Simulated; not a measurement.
Starting cell, VN (rock salt):

```xyz
2
Lattice="0.0000 2.0514 2.0514 2.0514 0.0000 2.0514 2.0514 2.0514 0.0000" Properties=species:S:1:pos:R:3 pbc="T T T"
N      0.0000     0.0000     0.0000
V      2.0514     2.0514     2.0514
```

In this cell atom 1 (N, nearest neighbour V at 2.051 Å; its periodic images, 2.9 Å or more away, move with it) is moved by s towards the nearest neighbour, unit vector (0.000, 0.000, 1.000); all other atoms and the cell stay fixed.

The numbers are results of r2SCAN (plane waves to 500 eV, PAW, scalar-relativistic), not measurements. k mesh 16×16×16 (Γ-centred), Fermi-Dirac smearing 0.05 eV. The energy includes the smearing's −TS. Left out: 2 of 11 points, with atoms too close for the PAW data. With partly filled bands, energies and forces of such displacements shift with the k mesh and the smearing. On this mesh the relaxed cell isn't quite at rest: it carries a pressure of -0.7 GPa (compression positive) at the zero of the scan. Relaxed VN ends ferromagnetic. VN was relaxed with its symmetry unable to fall. The magnetic order is the one the run started from; other orders were not tried. The zero of ΔE is the undisplaced structure. The last digit holds for this mesh only.

| s (Å) | ΔE (meV/cell) |
|---|---|
| -0.328 | 471.4 |
| -0.246 | withheld |
| -0.164 | 90.4 |
| -0.082 | 20.1 |
| 0.000 | 0.0 |
| 0.082 | 20.1 |
| 0.164 | 90.4 |
| 0.246 | withheld |
| 0.328 | 471.4 |

Question: Fit an even polynomial form (powers 2, 4, 6) to the given rows and predict ΔE at s = 0.246.

Answer: Least squares on the 7 given rows: ΔE = (2855)·s² + (20360)·s⁴ + (-57340)·s⁶, in meV/cell with s in Å; root-mean-square residual 0.00 meV/cell. At 0.246 the fit gives 234.6 meV/cell; the calculation gives 230.6 meV/cell, so the interpolation is off by 4.0 (+1.7 %). The quadratic term alone would give 172.8 meV/cell.

(A displaced cell: forces are minus the slopes of the energy, force constants its curvatures, and phonons follow from these.)
